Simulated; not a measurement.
SrSi:
```cif
data_Si4Sr4
_chemical_formula_sum 'Sr4 Si4'
_space_group_name_H-M_alt 'Cmcm'
_space_group_IT_number 63
_space_group_name_Hall '-C 2c 2'
_cell_length_a 4.81786
_cell_length_b 11.37347
_cell_length_c 4.04911
_cell_angle_alpha 90.000
_cell_angle_beta 90.000
_cell_angle_gamma 90.000
loop_
_atom_site_label
_atom_site_type_symbol
_atom_site_symmetry_multiplicity
_atom_site_Wyckoff_symbol
_atom_site_fract_x
_atom_site_fract_y
_atom_site_fract_z
_atom_site_occupancy
Sr1 Sr 4 c 0.00000 0.63911 0.25000 1
Si1 Si 4 c 0.00000 0.06396 0.75000 1
```
(The calculation used a cell of 4 atoms; values per cell refer to that cell.)

Relaxed at zero pressure with plane-wave PAW PBE.

Q: The volume is raised by 6 % and shape and atoms relax at that volume. What pressure results, and how do the axes share the change?

A: -2.2 GPa; a 1.6 %, b 2.6 %, c 1.7 %; the energy rises by 12 meV/atom.

Q: Give the new structure.

A: 
Space group Cmcm (No. 63); a = 4.8955 Å, b = 11.6695 Å, c = 4.1168 Å, α = β = γ = 90.00°

```json
[
 {"atom": "Sr", "site": "4c", "symmetry": "m2m", "x": "0.0000", "y": "0.6374", "z": "0.2500"},
 {"atom": "Si", "site": "4c", "symmetry": "m2m", "x": "0.0000", "y": "0.0629", "z": "0.7500"}
]
```

The phase is kept; no other phase was compared at this pressure.

The first step of the workflow began from a Materials Project structure, measured or hypothetical; the Crystallography Open Database files this formula in space group No. 63, but the cells were not matched. Whether it is the stable phase at ambient conditions was not checked. Symmetry was held in the PBE relaxation; of distortions, only those at the zone centre were tested.

Potentials: the later of the program's two PAW sets.
